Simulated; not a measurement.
**One relaxed cell of Sc₂Te₃ at several levels**

A database entry relaxed whole under r2SCAN at zero pressure (Fddd, No. 70):

```
Sc Te
1.0
     0.00000    5.87091   12.42671
     4.16164    0.00000   12.42671
     4.16164    5.87091    0.00000
Sc Te
8 12
Cartesian
  6.2425 8.8064 16.5958
  6.2425 8.8064 20.6844
  4.1616 5.8709 14.4710
  4.1616 5.8709 10.3824
  6.2425 8.8064 24.8522
  6.2425 8.8064 12.4280
  4.1616 5.8709 6.2146
  4.1616 5.8709 18.6388
  0.0023 2.9355 6.2134
  4.1593 2.9355 6.2134
  2.0785 5.8709 12.4267
  6.2448 5.8709 12.4267
  4.1787 8.7937 14.4787
  4.1446 2.9482 14.4787
  4.1787 2.9482 10.3747
  4.1446 8.7937 10.3747
  6.2254 5.8836 16.5880
  2.0978 5.8582 16.5880
  6.2254 5.8582 8.2654
  2.0978 5.8836 8.2654
```

Its volume is 30.36 Å³ an atom, +3.2 % against the entry's 29.41, a measured cell (2006, 298 K).

Single points on this cell with plane-wave PAW DFT (r2SCAN 500 eV, hybrids 420 eV; fermi-dirac occupations of width 0.100 eV; no moments): r2SCAN on a 5×5×5 Γ-centred mesh; HSE06 on a 2×2×2 Γ-centred mesh; PBE0 on a 2×2×2 Γ-centred mesh.

**Question.** What does each level give for gap and charges?

**Answer.** The runs give:

| level | gap (eV), or kind | pressure (GPa) | Bader charge of Sc (e) | Bader charge of Te (e) |
| --- | --- | --- | --- | --- |
| r2SCAN | 0.35 | 0.0 | +1.70 | -1.13 |
| HSE06 | 0.70 | -0.4 | +1.75 | -1.17 |
| PBE0 | 1.32 | -0.4 | +1.76 | -1.17 |

Under r2SCAN the gap is 0.35 eV, over mesh and band path. HSE06 moves it by +0.35 eV and PBE0 by +0.97 eV; PBE0 keeps its exact exchange at long range, which widens the gap over HSE06's by 0.62 eV on their common mesh. The charge on Sc goes from +1.70 to +1.75 e under HSE06.

Caveats: the relaxation kept the start's symmetry; HSE06 is read on its mesh and at the zone's corners, PBE0 on its mesh alone; hybrid pressures are good to a few tenths of a GPa; no spin-orbit coupling, which narrows gaps of heavier elements; pressure is positive in compression.

Run times: 4 timed runs behind this (inputs of 20 atoms) needed 2.6 to 9.1 min of wall time each, on 6 threads of Intel Xeon 6975P-C (Granite Rapids). Launch command: `dft run input.yaml --threads 6 --pin off --max-ram 14336MiB --backend cpu --events-out ev --progress --plain --runs-dir out`. The hosts were shared, so the times are rough. The program was a development build.
